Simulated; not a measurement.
CaTiHO2:
Space group P4/mmm (No. 123); a = b = 3.898 Å, c = 3.532 Å, α = β = γ = 90.00°

| atom | site | symmetry | x | y | z |
|---|---|---|---|---|---|
| Ca | 1d | 4/mmm | 0.5000 | 0.5000 | 0.5000 |
| Ti | 1a | 4/mmm | 0.0000 | 0.0000 | 0.0000 |
| O | 2f | mmm. | 0.0000 | 0.5000 | 0.0000 |
| H | 1b | 4/mmm | 0.0000 | 0.0000 | 0.5000 |

Relaxed with PBEsol.

Q: Decompose the optical modes at the zone centre into irreducible representations, and say which are infrared and Raman allowed.

A: Point group 4/mmm: Γ_opt = 3A2u + B2u + 4Eu. Infrared: A2u, Eu. Raman: none.

Q: Assign frequencies (DFPT, PBEsol (plane waves, PAW)).

A: A2u 114, Eu 129, B2u 267, Eu 273, Eu 367, A2u 420, Eu 612, A2u 1941 cm⁻¹.

Subscripts of B labels follow the axes of the standard setting.

The start of the workflow was typed in or built on a structure type; neither database checked (COD, Materials Project) lists it. Whether it is the stable phase at ambient conditions was not checked. Symmetry was held in the PBEsol relaxation; its stability against distortions is not shown here. The workflow began spin-polarised and lost its moments. The cell computed holds one magnetic atom, so no antiferromagnetic order was within reach. The compound may be a true metal, but semilocal functionals without U, or a wrong spin order, can also close a gap. As this level gives no gap, phonon frequencies hold no LO–TO term and depend on the k-mesh and smearing (Fermi–Dirac, 0.1 eV here).

Potentials: the earlier of the program's two PAW sets. The files were generated under PBE; for other functionals the program regenerates the frozen cores, and for LDA and PBEsol the local potential too.
